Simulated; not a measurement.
LuFeC2:
```xyz
4
Lattice="0.0000 2.2528 -2.9614 0.0000 2.2528 2.9614 3.4620 0.0000 0.0000" Properties=species:S:1:pos:R:3 pbc="T T T"
Lu     0.0000     2.2528     2.9149
Fe     1.7310     2.2528    -0.6422
C      1.7310     2.9566     1.1884
C      1.7310     1.5490     1.1884
```
The run started spin-polarised and ended ferromagnetic.

Relaxed with r²SCAN. Special points in fractions of this cell's reciprocal vectors: Γ (0.000, 0.000, 0.000); Y (-0.500, 0.500, 0.000); C0 (-0.395, 0.605, 0.000); Σ0 (0.395, 0.395, 0.000); Z (0.000, 0.000, 0.500); A0 (0.395, 0.395, 0.500); E0 (-0.395, 0.605, 0.500); T (-0.500, 0.500, 0.500); S (0.000, 0.500, 0.000); R (0.000, 0.500, 0.500).

Q: List the band energies nearest the Fermi level at these points for r²SCAN in a plane-wave PAW code.

A: In eV from the Fermi level; about four levels below and three above (degenerate sets whole), none deeper than 8.9 eV; points with the same levels are listed once.

| k | below | above |
|---|---|---|
| Γ ↑ | -2.65 -2.64 -1.89 -1.10 | 1.06 1.07 2.43 |
| Y ↑ | -3.60 -3.57 -2.38 -1.14 | 2.07 2.70 3.18 |
| C0 ↑ | -3.33 -3.23 -2.66 -1.07 | 1.31 2.60 3.28 |
| Z ↑ | -2.66 -1.83 -0.65 -0.36 | 1.01 2.45 5.08 |
| A0 ↑ | -2.58 -1.82 -1.62 -0.44 | 2.08 4.26 5.85 |
| T ↑ | -2.35 -1.69 -1.64 -0.56 | 2.10 4.82 5.93 |
| S ↑ | -3.29 -2.91 -1.89 -1.51 | 0.95 1.74 3.24 |
| R ↑ | -2.94 -1.87 -1.10 -0.88 | 3.27 3.49 5.70 |
| Γ ↓ | -2.81 -1.56 -1.05 -0.10 | 0.70 1.85 2.09 |
| Y ↓ | -4.71 -2.62 -2.60 -2.25 | 0.26 1.22 2.96 |
| C0 ↓ | -2.65 -2.20 -1.80 -0.24 | 1.19 2.08 2.96 |
| Z ↓ | -4.81 -2.67 -2.66 -0.90 | 0.34 0.75 1.73 |
| A0 ↓ | -2.79 -2.23 -1.06 -0.29 | 0.77 0.82 2.91 |
| T ↓ | -4.84 -4.83 -2.68 -2.48 -1.06 | 0.22 0.65 0.86 |
| S ↓ | -3.54 -1.59 -0.98 -0.41 | 0.25 1.56 2.45 |
| R ↓ | -4.59 -3.05 -2.92 -1.24 | 0.44 0.74 0.91 |

Space group Amm2. The first step of the workflow began from a Materials Project structure, measured or hypothetical; the Crystallography Open Database copy checked does not list it. Whether it is the stable phase at ambient conditions was not checked. Symmetry was held in the r²SCAN relaxation; its stability against distortions is not shown here. The final state is ferromagnetic, the only order run, not a proven ground state. The cell computed holds one magnetic atom, so no antiferromagnetic order was within reach. Other orbital occupations within this spin state were not tried. For itinerant 3d metals, meta-GGAs of the SCAN family and hybrids are commonly reported to give too large moments. Point labels follow the cell and symmetry of the run. Spin–orbit coupling is left out wherever it is not named.

Potentials: the later of the program's two PAW sets.
